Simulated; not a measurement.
# Ti3C2Te2 as a free-standing sheet: computed properties

Ti3C2Te2:
```
CELL_PARAMETERS angstrom
      3.22853     0.00000     0.00000
     -1.61427     2.79599     0.00000
      0.00000     0.00000    44.00000
ATOMIC_POSITIONS crystal
  Ti 0.33333 0.66667 0.44784
  C  0.66667 0.33333 0.47119
  Ti 0.00000 0.00000 0.50000
  C  0.33333 0.66667 0.52881
  Ti 0.66667 0.33333 0.55216
  Te 0.00000 0.00000 0.60055
  Te 0.00000 0.00000 0.39945
```
Free-standing layer in the xy plane with vacuum along z and no interaction between images.

Method: r²SCAN+D4 in a plane-wave PAW code. Lattice and atoms are relaxed at this level; other levels are named.

**Structure**

```json
{
  "In-plane lattice": "a = 3.229 Å",
  "distance_between_the_outermost_nuclei": "8.85 Å"
}
```

**Electronic structure**

```json
{
  "electronic_character": "metallic",
  "work_function": "4.30 eV"
}
```

Space group P-3m1. The layer was typed in or built on a layer type; whether it exists free-standing was not checked. The cell was relaxed with r²SCAN+D4 under the symmetry of its start; whether a distortion lowers the energy is not shown. The run is not spin-polarised. Scalar-relativistic: spin–orbit coupling is off unless named, which matters more the heavier the elements.

Potentials: the later of the program's two PAW sets.
